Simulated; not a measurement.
Input, command and steps of a relaxation.

```yaml
crystal:
  lattice:
    - [0.0, 2.5702966302, 2.5702966302]
    - [2.5702966302, 0.0, 2.5702966302]
    - [2.5702966302, 2.5702966302, 0.0]
  atoms:
    - { symbol: Ga, position: [0.0, 0.0, 0.0] }
    - { symbol: Ni, position: [0.25, 0.25, 0.25] }
    - { symbol: Ni, position: [0.75, 0.75, 0.75] }
basis:
  ecutwfc: 420
kpoints:
  mp_grid: { grid: [6, 6, 6] }
hamiltonian:
  xc: pbe
scf:
  occupations: { method: gaussian, width: 0.1 }
  lower_state_search: "off"
output:
  forces: true
  stress: true
  eigenvalues: true
relax:
  adjacent_minimum: "off"
  f_tol: 0.04
  max_steps: 70
  cell: { stress_tol: 0.4 }
```

```bash
dft run input.yaml --threads 1 --pin off --max-ram 2560MiB --backend cpu --events-out ev --progress --plain --runs-dir out
```

Computed with DFT PBE, scalar-relativistic, plane waves, PAW.

Of 5 frames 5 are shown, positions in Å and forces in eV/Å; the SCF threshold varies from step to step. Steps run on the plane waves of an earlier cell, with a Pulay correction in the pressure. The basis is chosen afresh for the last frame, the zero of the energies, and at times for earlier ones too; energy and pressure step there, also at an unchanged geometry. Here that happened at step 5 (-3 meV/atom, 0.6 GPa); the frames before carry an error of that size. Spin polarisation was left out; whether the Ni atoms would carry moments isn't shown by this run.

```xyz
3
Lattice="0.0000 2.5703 2.5703 2.5703 0.0000 2.5703 2.5703 2.5703 0.0000" Properties=species:S:1:pos:R:3:forces:R:3 pbc="T T T" step=1 free_energy_over_end_meV_per_atom=259.09 pressure_GPa=40.94
Ga    0.0000    0.0000    0.0000    0.0000    0.0000    0.0000
Ni    1.2851    1.2851    1.2851    0.0000    0.0000    0.0000
Ni    3.8554    3.8554    3.8554    0.0000    0.0000    0.0000
3
Lattice="0.0000 2.6487 2.6487 2.6487 0.0000 2.6487 2.6487 2.6487 0.0000" Properties=species:S:1:pos:R:3:forces:R:3 pbc="T T T" step=2 free_energy_over_end_meV_per_atom=69.68 pressure_GPa=17.78
Ga    0.0000    0.0000    0.0000    0.0000    0.0000    0.0000
Ni    1.3244    1.3244    1.3244    0.0000    0.0000    0.0000
Ni    3.9731    3.9731    3.9731    0.0000    0.0000    0.0000
3
Lattice="0.0000 2.7159 2.7159 2.7159 0.0000 2.7159 2.7159 2.7159 0.0000" Properties=species:S:1:pos:R:3:forces:R:3 pbc="T T T" step=3 free_energy_over_end_meV_per_atom=7.39 pressure_GPa=3.90
Ga    0.0000    0.0000    0.0000    0.0000    0.0000    0.0000
Ni    1.3579    1.3579    1.3579    0.0000    0.0000    0.0000
Ni    4.0738    4.0738    4.0738    0.0000    0.0000    0.0000
3
Lattice="0.0000 2.7411 2.7411 2.7411 0.0000 2.7411 2.7411 2.7411 0.0000" Properties=species:S:1:pos:R:3:forces:R:3 pbc="T T T" step=4 free_energy_over_end_meV_per_atom=3.45 pressure_GPa=-0.29
Ga    0.0000    0.0000    0.0000    0.0000    0.0000    0.0000
Ni    1.3705    1.3705    1.3705    0.0000    0.0000    0.0000
Ni    4.1116    4.1116    4.1116    0.0000    0.0000    0.0000
3
Lattice="0.0000 2.7411 2.7411 2.7411 0.0000 2.7411 2.7411 2.7411 0.0000" Properties=species:S:1:pos:R:3:forces:R:3 pbc="T T T" step=5 free_energy_over_end_meV_per_atom=0.00 pressure_GPa=0.31
Ga    0.0000    0.0000    0.0000    0.0000    0.0000    0.0000
Ni    1.3705    1.3705    1.3705    0.0000    0.0000    0.0000
Ni    4.1116    4.1116    4.1116    0.0000    0.0000    0.0000
```

The start puts this composition into another compound's structure type, which needn't suit it. At the end the space group is Fm-3m (tolerance 0.05 Å).

The run took 8 s on 1 thread of Arm Neoverse V1, with other jobs on the host, peak memory 0.32 GiB.

The k mesh is coarse.